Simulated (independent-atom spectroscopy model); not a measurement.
Simulated ion backscattering from a thin film (Rutherford cross sections with L'Ecuyer screening, mean atomic weights, no energy loss or resonances); ideal resolution, and atoms about as light as the ion give no peak. Conditions: 1.5 MeV ⁴He ions, scattering angle 170°.

Problem. Which composition gives this spectrum?

| energy (keV) | relative intensity |
| --- | --- |
| 1168 | 31.1 |
| 1194 | 35.6 |
| 1226 | 42.9 |
| 1324 | 100.0 |

In this model the signal per atom, relative to the largest, is 0.311 for the peak at 1168, 0.356 for the peak at 1194, 0.429 for the peak at 1226, 1.00 for the peak at 1324.

A. Ga₃Cu₃Te₄Se₂
B. Ga₂Cu₂TeSe
C. Ga₂Cu₃TeSe
D. GaCuTeSe

Solution. D. Assignments: 1168 Cu, 1194 Ga, 1226 Se, 1324 Te. Intensity over signal per atom gives Cu 31.1/0.311 ≈ 100, Ga 35.6/0.356 ≈ 100, Se 42.9/0.429 ≈ 100, Te 100.0/1.00 ≈ 100, in the ratio 1 : 1 : 1 : 1.
